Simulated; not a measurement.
ZrSiO4 (zircon type, space group I4_1/amd)

```
ZrSiO4
1.0
   -3.31185     3.31185     2.99429
    3.31185    -3.31185     2.99429
    3.31185     3.31185    -2.99429
O Si Zr
8 2 2
Direct
  0.13688   0.32091   0.81597
  0.61312   0.92909   0.68403
  0.24507   0.92909   0.31597
  0.50493   0.32091   0.18403
  0.67909   0.86312   0.18403
  0.07091   0.75493   0.68403
  0.07091   0.38688   0.31597
  0.67909   0.49507   0.81597
  0.50000   0.50000   0.00000
  0.25000   0.75000   0.50000
  0.75000   0.25000   0.50000
  0.00000   0.00000   0.00000
```

Equation-of-state scan: isotropic scaling of the cell above, V₀ being its volume. The atoms relax within the cell's symmetry.

The numbers are results of r2SCAN (plane waves to 500 eV, PAW, scalar-relativistic), not measurements. k mesh 6×6×6 (Γ-centred), Fermi-Dirac smearing 0.05 eV. Stress and pressure are positive under compression. ZrSiO4 is run without spin polarisation. ZrSiO4 was relaxed with its symmetry unable to fall.

At one point of the scan the stress tensor (GPa) is:

```
   31.6      0.0      0.0
    0.0     31.6      0.0
    0.0      0.0     36.2
```

### Question
Which point is it?
A) V/V₀ = 0.840
B) V/V₀ = 0.947
C) V/V₀ = 0.920
D) V/V₀ = 0.893

### Answer
D, V/V₀ = 0.893

(A scan under strain: stresses follow from slopes of the energy per volume, elastic moduli from its curvatures.)
